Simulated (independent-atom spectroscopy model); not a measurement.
**B₃Ru₂: microprobe k-ratios**

Material: B₃Ru₂, density 8.319 g/cm³ (from a cell in the Crystallography Open Database). Simulated microprobe data: single-scattering Monte Carlo (8000 tracks, Dirac elastic cross sections, Joy-Luo stopping), k-ratios against notional pure-element standards, absorption on the way out, no fluorescence or Coster-Kronig feeding. H to Be give no line. Absorption of lines under 1 keV comes from tables that are poor there, so their k-ratios are uncertain by tens of per cent; lines near an edge of the matrix are ill-defined too.

Beam 25 keV at normal incidence, take-off angle 52.5°.

```
 line  mass share (%)  k-ratio  k / mass fraction  escaping fraction  mean depth (nm)
 B Kα            13.8    0.240               1.74               0.18              550
Ru Lα            86.2    0.850               0.99               0.77              490
```

Run: 1.2 s of CPU time on 1 thread of Intel(R) Xeon(R) Processor @ 2.60GHz (shared host), peak memory 0.87 GiB. The time includes the standards where they had not yet been cached.
